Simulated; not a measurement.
**RaTe (rocksalt structure)**

The computed numbers are results of r²SCAN, scalar-relativistic (no spin polarisation) in a plane-wave PAW code at 600 eV, Γ-centred 6×6×6 mesh, 0.05 eV Gaussian smearing. The datasets are the program's generated set soft_2.

```cif
data_structure
_symmetry_space_group_name_H-M 'Fm-3m'
_symmetry_Int_Tables_number 225
_cell_length_a 7.2659
_cell_length_b 7.2659
_cell_length_c 7.2659
_cell_angle_alpha 90.000
_cell_angle_beta 90.000
_cell_angle_gamma 90.000
_cell_volume 383.58
loop_
_atom_site_label
_atom_site_type_symbol
_atom_site_symmetry_multiplicity
_atom_site_Wyckoff_symbol
_atom_site_fract_x
_atom_site_fract_y
_atom_site_fract_z
_atom_site_occupancy
Ra1 Ra 4 b 0.50000 0.00000 0.00000 1
Te1 Te 4 a 0.00000 0.00000 0.00000 1
```

This is a trial structure made by placing the elements on a prototype's sites, so it needn't be the stable form.

The cell above was scaled in volume, its shape and atoms being fixed by the lattice's symmetry. Energies are counted from the cell above.

```json
{"V (Å³/atom)": "46.030", "ΔE (meV/atom)": "7.23", "P from the stress (GPa)": "1.26"}
{"V (Å³/atom)": "46.989", "ΔE (meV/atom)": "1.71", "P from the stress (GPa)": "0.59"}
{"V (Å³/atom)": "47.948", "ΔE (meV/atom)": "0.00", "P from the stress (GPa)": "-0.01"}
{"V (Å³/atom)": "48.907", "ΔE (meV/atom)": "1.71", "P from the stress (GPa)": "-0.55"}
{"V (Å³/atom)": "49.866", "ΔE (meV/atom)": "6.48", "P from the stress (GPa)": "-1.04"}
{"V (Å³/atom)": "51.304", "ΔE (meV/atom)": "18.70", "P from the stress (GPa)": "-1.67"}
```

Problem. Do the energies and the pressures agree? Compare −ΔE/ΔV between neighbouring points (1 meV/Å³ = 0.1602 GPa) with the mean of their pressures.

Solution. 
```tsv
interval (Å³/atom)	−ΔE/ΔV (GPa)	mean P (GPa)
46.03 to 46.99	0.9	0.9
46.99 to 47.95	0.3	0.3
47.95 to 48.91	-0.3	-0.3
48.91 to 49.87	-0.8	-0.8
49.87 to 51.30	-1.4	-1.4
```
They differ by 0.01 GPa at most.

Problem. What do the two routes give for V0, B0 and B0′?

Solution. A third-order Birch–Murnaghan fit of the energies: V0 = 47.93 Å³/atom, B0 = 29 GPa, B0′ = 4.5. A polynomial of P in ln V, with B = −dP/d ln V at P = 0: V0 = 47.93 Å³/atom, B0 = 29 GPa, B0′ = 4.5.

B0·V0 = 28.6 GPa × 47.93 Å³ = 8.55 eV/atom sets the scale: near the minimum ΔE ≈ ½ B0 V0 x², with x = V/V0 − 1, and a pressure of 0.29 GPa squeezes the volume by about 1 %. At the ends of the curve: x = −4.0 % predicts 6.7 meV/atom and the run gives 7.2; x = +7.0 % predicts 21.2 meV/atom and the run gives 18.7. The curve is steeper than the parabola on the compressed side and flatter on the expanded side: the bulk modulus rises with pressure.

These numbers lack spin–orbit coupling.

Timing: 6 of the runs behind this (r2SCAN single point; inputs of 2 atoms) took 16 to 52 s of wall time each (median 17 s), on 2 threads (processor not recorded). The program was a development build.
